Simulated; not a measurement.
MgSe (rock salt, Fm-3m) at seven volumes, LDA in a plane-wave PAW code, scaled uniformly. One row is withheld.

```
V (Å³/atom)  P (GPa)
-----------  -------
17.828          7.90
18.416          4.85
19.004             ?
19.591         -0.01
20.179         -1.93
20.767         -3.58
21.355         -4.99
```

Q: Fit the shown pressures and predict the withheld one.

A: P = (3/2)B₀(x^(7/2) − x^(5/2))[1 + (3/4)(B′ − 4)(x − 1)] with x = (V₀/V)^(2/3). Least squares on the six rows gives V₀ = 19.589 Å³/atom, B₀ = 69.1 GPa, B′ = 4.12. At V = 19.004, x = 1.0204 and P = 2.23 GPa. The run itself gave 2.23 GPa.

The LDA relaxation kept the symmetry of its start.

Potentials: the later of the program's two PAW sets.
